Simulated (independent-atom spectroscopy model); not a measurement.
Calculated: TPP-2M for λ, Dirac partial waves of free atoms for elastic scattering, and the effective attenuation length L = λ(1 − 0.738 ω), ω being the single-scattering albedo. The TPP-2M gap parameter is mostly set to 0, which shortens the paths of insulators. Densities come from database cells, mostly DFT-relaxed, and some compounds are hypothetical. Electron energy 700 eV.

Problem. Order these materials by elastic mean free path (nm), smallest first.
A. Cs₂CuBr₄ (4.053 g/cm³)
B. HfTl₂PbS₄ (7.604 g/cm³)
C. Be₂Fe (4.626 g/cm³)
D. La₂Ge₄Pd₃Pt (8.914 g/cm³)

Solution. D (0.699), C (0.803), B (0.953), A (1.37).
